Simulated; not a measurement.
A run. Input:

Input:
```yaml
crystal:
  lattice:
    - [2.8986298007, 0.0, 0.0]
    - [-1.4493149004, 2.5102870436, 0.0]
    - [0.0, 0.0, 2.8274658667]
  atoms:
    - { symbol: W, position: [0.0, 0.0, 0.0] }
    - { symbol: C, position: [0.6666666667, 0.3333333333, 0.5] }
kpoints:
  mp_grid: { grid: [16, 16, 14] }
  band_path:
    path:
      - [[0.0, 0.0, 0.0], [0.5, 0.0, 0.0], [0.3333333333, 0.3333333333, 0.0], [0.0, 0.0, 0.0], [0.0, 0.0, 0.5], [0.5, 0.0, 0.5], [0.3333333333, 0.3333333333, 0.5], [0.0, 0.0, 0.5]]  # Γ-M-K-Γ-A-L-H-A
      - [[0.5, 0.0, 0.5], [0.5, 0.0, 0.0]]  # L-M
      - [[0.3333333333, 0.3333333333, 0.5], [0.3333333333, 0.3333333333, 0.0]]  # H-K
    npoints: 12
basis: { xc_grid: 2 }
hamiltonian:
  xc: pbesol
  pseudopotentials: { paw: { folder: ./paw }, kind: paw }
scf:
  n_extra_bands: 8
  convergence: { dr2_threshold: 0.0000000001 }
  occupations: { method: gaussian, width: 0.05 }
checkpoint: { write: metal.run }
output:
  forces: true
  stress: true
  eigenvalues: true
  cutoff_correction: 700 eV
  dos:
    e_range: [-15.0, 12.0]
    de: 0.05
    nscf_kmesh: { grid: [25, 25, 22] }
    projected: { site_lists: { cell: [C, W] } }
```

Output (shortened):

```
Pseudopotential: W, paw, valence charge 14
Pseudopotential: C, paw, valence charge 4
Functional definition: PBEsol
Crystal: 2 atoms, lattice volume = 20.574 Å³
Basis set: ecut = 420 eV, 405 PW (Γ), exchange–correlation on 40×40×40 points (8 copies of the dense FFT grid, shifted against one another)
Bands: 17, of which v1, the nominal top of the filled ones, is band 9 counted from 1 (8 counted from 0)
Symmetry: 12 space group operations
Space group: P-6m2 (ITA 187), of the structure as read, at distance tolerance 2.7e-5 Å
k-points: 240 of 3584 (time reversal used)
SCF iter   1: F=—  HF=-10505.939152 eV  |F-HF|=—  |Δ(HF+E_count)|=         —  Δρ=1.30e-1  dr2=4.66e0  ethr=3.10e-3  ⟨swp⟩=5.3  Hψ=18150  notcnv=0  defer=53
preconditioner: auto → none
SCF iter   2: F=—  HF=-10505.423697 eV  |F-HF|=—  |Δ(HF+E_count)|=   5.15e-1  Δρ=9.64e-2  dr2=2.65e0  ethr=3.10e-3  ⟨swp⟩=2.0  Hψ=7033  notcnv=0  defer=751
SCF iter   3: F=—  HF=-10504.769478 eV  |F-HF|=—  |Δ(HF+E_count)|=   6.54e-1  Δρ=1.87e-2  dr2=9.78e-2  ethr=3.10e-3  ⟨swp⟩=2.4  Hψ=5716  notcnv=0  defer=751
SCF iter   4: F=—  HF=-10504.747060 eV  |F-HF|=—  |Δ(HF+E_count)|=   2.24e-2  Δρ=9.94e-4  dr2=1.16e-4  ethr=5.43e-4  ⟨swp⟩=2.1  Hψ=7127  notcnv=0  defer=731
SCF iter   5: F=—  HF=-10504.747123 eV  |F-HF|=—  |Δ(HF+E_count)|=   6.26e-5  Δρ=1.81e-4  dr2=3.44e-6  ethr=6.46e-7  ⟨swp⟩=2.2  Hψ=4993  notcnv=0  defer=731
SCF iter   6: F=—  HF=-10504.747126 eV  |F-HF|=—  |Δ(HF+E_count)|=   3.50e-6  Δρ=3.27e-5  dr2=6.30e-8  ethr=1.91e-8  ⟨swp⟩=2.6  Hψ=5175  notcnv=0  defer=731
SCF iter   7: F=—  HF=-10504.747124 eV  |F-HF|=—  |Δ(HF+E_count)|=   2.36e-6  Δρ=2.60e-6  dr2=7.77e-10  ethr=3.50e-10  ⟨swp⟩=1.4  Hψ=3848  notcnv=0  defer=731
SCF iter   8: F=-10504.747124 eV  HF=-10504.747124 eV  |F-HF|=3.64e-12  |Δ(HF+E_count)|=  3.27e-11  Δρ=2.92e-7  dr2=5.15e-12  ethr=1.00e-12  ⟨swp⟩=9.7  Hψ=17611  notcnv=0
SCF 1 converged in 8 iterations: F = -10504.747124 eV  dr2 = 5.15e-12
NSCF: frozen V_eff on 111 k-points
NSCF: frozen V_eff on 780 k-points
SCF converged after 8 iterations
Free energy (F): -10504.747124 eV
Harris-Foulkes:  -10504.747124 eV  (|F-HF|=3.64e-12)
Internal energy: -10504.746721 eV  (E = F + TS)
E sigma→0 (E₀):  -10504.746923 eV
Entropy (-TS):   -0.000402 eV (-0.201 meV/atom)
Estimated correction to a cutoff of 700 eV: -0.003590 eV
Fermi energy:    20.457919 eV
--- Per-component energies (eV) ---
  E_band       = -59.708897
  E_kinetic    = 509.852237
  E_local      = -597.687486  (includes V_loc(G=0)·N_el)
  E_nonlocal   = -0.100165
  E_hartree    = 245.357745
  E_xc         = -314.023361
  E_vxc        = -290.773962  (∫ρ·V_xc dr)
  E_paw        = -8546.958632  (= ΣΔE_a)
  E_vpaw       = -171.715191  (= ΣTr[D̂ρ^β])
  E_aug_tail   = 0.000165  (compensation charges beyond the density's cutoff)
  E_ewald      = -1801.430182
  E_core_change = 0.242958  (= ΣΔE_core)
  E_smearing   = -0.000402  (= −TS)
  E_closure    = 0.000000  (closes the sum)
  Σ components = -10504.747124   (vs F -10504.747124, Δ=0.00e0)
  [band-id]    e_kinetic+e_local+e_nonlocal+2·e_hartree+e_vxc+e_vpaw+e_augmentation_tail = -59.708912   (vs E_band -59.708897, Δ=-1.52e-5)
--- Forces (eV/Å), atoms counted from 1 ---
  atom   1  W      0.00000000     0.00000000     0.00000000
  atom   2  C      0.00000000     0.00000000     0.00000000
  max |Σ_I F_I| component: 7.40e-17 eV/Å
--- Stress (GPa, compression-positive) ---
       -0.001059       0.000000       0.000000
        0.000000      -0.001059       0.000000
        0.000000       0.000000      -0.000368
  P = ⅓ Tr σ = -0.0008 GPa (-0.008 kbar)
--- Band table (eV; the first three rows and the last of 240) ---
  k-point 0: bands = ["-53.3784", "-17.3668", "-17.2605", "-17.2605", "6.0035", "16.1204", "17.1216", "17.1216", "20.6172", "23.7684", "23.7684", "26.1911", "26.1911", "26.9411", "34.8334", "37.2323", "37.2323"]
  k-point 1: bands = ["-53.3763", "-17.4074", "-17.2570", "-17.2570", "6.1311", "16.0642", "17.1792", "17.1792", "20.5943", "23.3184", "23.3184", "26.4631", "26.4631", "27.0377", "35.1237", "37.2526", "37.2526"]
  k-point 2: bands = ["-53.3703", "-17.5199", "-17.2473", "-17.2473", "6.5020", "15.8148", "17.3464", "17.3464", "20.6714", "22.4308", "22.4308", "26.7757", "26.7757", "27.3033", "35.8750", "37.5368", "37.5368"]
  k-point 239: bands = ["-53.2683", "-17.9415", "-17.8018", "-17.6894", "9.5371", "13.2449", "15.0371", "18.8866", "19.8074", "25.0291", "26.9883", "28.0247", "29.7633", "30.7154", "31.8672", "34.1237", "36.2640"]
```

Cost: around 24 core-seconds (rough) on shared cores.

The PBEsol relaxation kept the symmetry of its start; of distortions, only those at the zone centre were tested. The run is not spin-polarised. Scalar-relativistic: spin–orbit coupling is off unless named, which matters more the heavier the elements.

Potentials: the earlier of the program's two PAW sets. The files were generated under PBE; for other functionals the program regenerates the frozen cores, and for LDA and PBEsol the local potential too.

The program is a plane-wave DFT code.
